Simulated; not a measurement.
LiNbO3:
```yaml
crystal:
  lattice:
    - [2.56711, 1.48212, 4.60888]
    - [-2.56711, 1.48212, 4.60888]
    - [0.00000, -2.96425, 4.60888]
  atoms:
    - { symbol: Li, position: [0.70674, 0.70674, 0.70674] }
    - { symbol: Li, position: [0.20674, 0.20674, 0.20674] }
    - { symbol: Nb, position: [0.98909, 0.98909, 0.98909] }
    - { symbol: Nb, position: [0.48909, 0.48909, 0.48909] }
    - { symbol: O, position: [0.87834, 0.26896, 0.62749] }
    - { symbol: O, position: [0.62749, 0.87834, 0.26896] }
    - { symbol: O, position: [0.26896, 0.62749, 0.87834] }
    - { symbol: O, position: [0.76896, 0.37834, 0.12749] }
    - { symbol: O, position: [0.37834, 0.12749, 0.76896] }
    - { symbol: O, position: [0.12749, 0.76896, 0.37834] }
```

Relaxed with PBEsol. Special points in fractions of this cell's reciprocal vectors: Γ (0.000, 0.000, 0.000); T (0.500, 0.500, 0.500); H2 (0.764, 0.236, 0.500); H0 (0.500, -0.236, 0.236); L (0.500, 0.000, 0.000); S0 (0.368, -0.368, 0.000); S2 (0.632, 0.000, 0.368); F (0.500, 0.000, 0.500).

Task: List the band energies nearest the valence-band maximum at these points for DFT-PBEsol with PAW potentials.

Result: In eV from the valence-band maximum; about four levels below and three above (degenerate sets whole), none deeper than 8.9 eV; points with the same levels are listed once.

```json
[
 {"k": "Γ", "below": "-0.67 -0.50 -0.01 -0.01", "above": "3.53 3.53 3.98"},
 {"k": "T", "below": "-0.32 -0.32 -0.32 -0.32", "above": "4.63 4.63 4.85 4.85 4.85 4.85"},
 {"k": "H2", "below": "-0.58 -0.58 -0.27 -0.27", "above": "3.88 3.88 4.73 4.73"},
 {"k": "L", "below": "-0.30 -0.30 -0.22 -0.22", "above": "3.89 3.89 4.71 4.71"},
 {"k": "S0", "below": "-0.71 -0.49 -0.40 -0.11", "above": "3.52 4.06 4.67"},
 {"k": "F", "below": "-0.70 -0.66 -0.46 -0.21", "above": "3.61 4.11 4.61 4.61"}
]
```

Space group R3c. The cell was relaxed with PBEsol under the symmetry of its start. The run is not spin-polarised. Scalar-relativistic: spin–orbit coupling is off unless named, which matters more the heavier the elements.

Potentials: the earlier of the program's two PAW sets. The files were generated under PBE; for other functionals the program regenerates the frozen cores, and for LDA and PBEsol the local potential too.
